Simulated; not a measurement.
GdScO$_{3}$ (cubic perovskite, Pm-3m) at seven volumes, plane-wave PAW PBEsol, scaled uniformly. One row is withheld.

```tsv
V (Å³/atom)	P (GPa)	gap on the k-mesh (eV)
11.467	?	?
11.845	12.06	1.27
12.223	5.55	1.22
12.601	0.00	1.16
12.979	-4.74	1.11
13.357	-8.78	1.05
13.735	-12.23	0.96
```

**Question.** Fit the shown pressures and predict the withheld one.

**Answer.** Third-order Birch–Murnaghan: P = (3/2)B₀(x^(7/2) − x^(5/2))[1 + (3/4)(B′ − 4)(x − 1)] with x = (V₀/V)^(2/3). Least squares on the six rows gives V₀ = 12.601 Å³/atom, B₀ = 170.7 GPa, B′ = 4.29. At V = 11.467, x = 1.0649 and P = 19.72 GPa. The run itself gave 19.70 GPa.

**Question.** Do the same for the gap.

**Answer.** A parabola in y = ln(V/V₀) gives E_g = 1.17 + (-1.9)y + (-5)y² eV; at y = -0.0943 that is 1.30 eV. The run gave 1.32 eV.

The cell is a constructed one: a structure type filled with these elements; neither database checked (COD, Materials Project) lists it. COD files the formula under space group No. 62. Whether it is the stable phase at ambient conditions was not checked. The PBEsol relaxation kept the symmetry of its start. At this level the phase is dynamically unstable (imaginary phonons). Magnetic state: ferromagnetic, chosen from 3 collinear starts compared on coarse meshes (ties went to the first, and starts can fall back to one state), not a proven ground state. The 4f shell is in the valence, and the state reached may lie above the lowest one. No Hubbard U is applied. Scalar-relativistic: spin–orbit coupling is off unless named, which matters more the heavier the elements.

Potentials: the earlier of the program's two PAW sets. The files were generated under PBE; for other functionals the program regenerates the frozen cores, and for LDA and PBEsol the local potential too.
